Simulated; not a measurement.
Structure search for LiGaBr4

Computed with DFT PBE, scalar-relativistic, plane waves, PAW. All cells share a 420 eV cutoff and Γ-centred k meshes spaced at most about 0.3 Å⁻¹ (2π included). No spin polarisation.

Formation energies are uncorrected and refer to the elements' standard structures at the same level. The references include crystalline Br.

Temperature and zero-point effects are left out. Only the structures computed here compete, so a lower one can exist. Weakly bound directions are ill-defined at this level, which has no dispersion term (P1, P2/m at 30.2 Å³/atom, P-6, P2/m at 43.2 Å³/atom, Immm), and this can change margins and order among such cells. Kohn–Sham gaps at this level usually fall short of measured ones. The reference form of Br is held partly by dispersion forces, which this level lacks.

Invented guesses were relaxed alike, and ends that match in structure were merged. ΔE counts from the first row. Coordination counts Br atoms around Ga and Li (those within 1.25 times the shortest such distance or 1.15 times the sum of covalent radii; a plus sign parts nearer from farther groups).

```tsv
#	reached from	type and space group	atoms	Å³/atom	coordination	ΔE (meV/atom)	gap on mesh (eV)
1	a relaxed cell, shaken at random and relaxed again	P1 (No. 1)	12	40.4	Li 4, Ga 4	0	3.51
2	random cell	R3m (No. 160)	6	32.0	Li 6, Ga 4	76	2.72
3	TaTiSe4 type (P2/m)	P2/m (No. 10)	6	30.2	Li 6, Ga 6	99	2.03
4	TiVO4 type (F222), changed on relaxing	I-4m2 (No. 119)	6	28.0	Li 6, Ga 2+4	183	1.14
5	random cell	P-6 (No. 174)	6	43.6	Li 2, Ga 3	189	2.19
6	random cell	P2/m (No. 10)	6	43.2	Li 4, Ga 4	212	1.98
7	random cell	Immm (No. 71)	6	44.7	Li 4, Ga 4	213	1.92
```

The lowest: Space group P1 (No. 1), triclinic, a = 5.966 Å, b = 6.919 Å, c = 11.858 Å, α = 82.4°, β = 90.0°, γ = 87.5°. Li on its first site is surrounded by 4 Br at 2.57–2.58 Å; Li on its second site has 4 Br at 2.57 Å; Ga on its first site is surrounded by 4 Br at 2.37 Å; Ga on its second site is surrounded by 4 Br at 2.37 Å; around Br on its first site lie 1 Ga at 2.37 Å and 1 Li at 2.57 Å; 7 more sites not described. Its energy over the elements is −1.111 eV/atom. A negative formation energy is needed for stability but isn't enough: competing phases decide. An observed structure of this formula, if there is one, may be missing.

```cif
data_structure
_symmetry_space_group_name_H-M 'P 1'
_symmetry_Int_Tables_number 1
_cell_length_a 5.9659
_cell_length_b 6.9189
_cell_length_c 11.8582
_cell_angle_alpha 82.354
_cell_angle_beta 89.977
_cell_angle_gamma 87.496
_cell_volume 484.65
loop_
_atom_site_label
_atom_site_type_symbol
_atom_site_fract_x
_atom_site_fract_y
_atom_site_fract_z
_atom_site_occupancy
Li1 Li 0.29156 0.00299 0.27251 1
Li2 Li 0.29124 0.99684 0.72747 1
Ga1 Ga 0.29234 0.00004 0.99988 1
Ga2 Ga 0.79138 0.00006 0.50015 1
Br1 Br 0.00491 0.21089 0.37207 1
Br2 Br 0.06779 0.19770 0.86082 1
Br3 Br 0.49681 0.19880 0.10727 1
Br4 Br 0.55640 0.20797 0.59734 1
Br5 Br 0.57815 0.79226 0.40270 1
Br6 Br 0.51670 0.80077 0.89251 1
Br7 Br 0.08718 0.80312 0.13910 1
Br8 Br 0.02553 0.78855 0.62818 1
```

The second: Space group R3m (No. 160), trigonal, a = 7.875 Å, c = 10.728 Å. Around Li lie 3 Br at 2.80 Å, 3 Br at 3.02 Å and 1 Ga at 3.23 Å; Ga has 4 Br at 2.28–2.41 Å and 1 Li at 3.23 Å; around Br on a site of symmetry 3m lies 1 Ga at 2.28 Å; around Br on a site of symmetry m lie 1 Ga at 2.41 Å, 1 Li at 2.80 Å and 1 Li at 3.02 Å. Counting Br atoms around Ga and Li, the first has Li 4, Ga 4 and the second has Li 6, Ga 4. Cells relaxed within their symmetry can be saddle points. Some types were kept out of the candidates beforehand, so the set may lack a known form.
